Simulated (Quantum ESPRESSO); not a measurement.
```
CaRbCl3
1.0
    3.80402     2.19625     6.08893
   -3.80402     2.19625     6.08893
    0.00000    -4.39250     6.08893
Rb Ca Cl
2 2 6
Cartesian
  0.00000   0.00000   4.71247
  0.00000   0.00000  13.84587
  0.00000   0.00000   0.10741
  0.00000   0.00000   9.24081
 -1.68347  -1.49729  10.74471
  2.13843  -0.70928  10.74471
 -0.45496   2.20657  10.74471
  0.45496  -2.18593   7.70025
 -2.12055   0.69896   7.70025
  1.66559   1.48697   7.70025
```
The geometry is a computed Materials Project entry, not a measured one. It is RbCaCl3 in R3c; whether this form has been observed was not checked. Stability against distortions was not tested.

A lattice sum over point charges, one formal value an element (Rb +1, Ca +2, Cl -1), with no Sternheimer factor, costs far less than a self-consistent run. Taken along the main axis of each site's self-consistent tensor, it gives:

| site | V along that axis, point charges (a.u.) |
|---|---|
| Rb (atoms 1, 2) | 0.002 |
| Ca (atoms 3, 4) | 0.002 |
| Cl (atoms 5, 6, 7, 8, 9, 10) | 0.037 |

Task: How do the values of the PAW reconstruction of the field gradient on a scalar-relativistic PBE ground state (a modified build of Quantum ESPRESSO, JTH datasets) compare?

Result: 
```tsv
site	Vzz, PAW (a.u.)	PAW over point charges
Rb	0.162	–
Ca	0.040	–
Cl	0.386	10
```
  Cores are frozen. Against all-electron runs on small test molecules, this scheme's |Vzz| missed by −3 to −9 % on Cl. Rb, Ca had no test against all-electron runs.
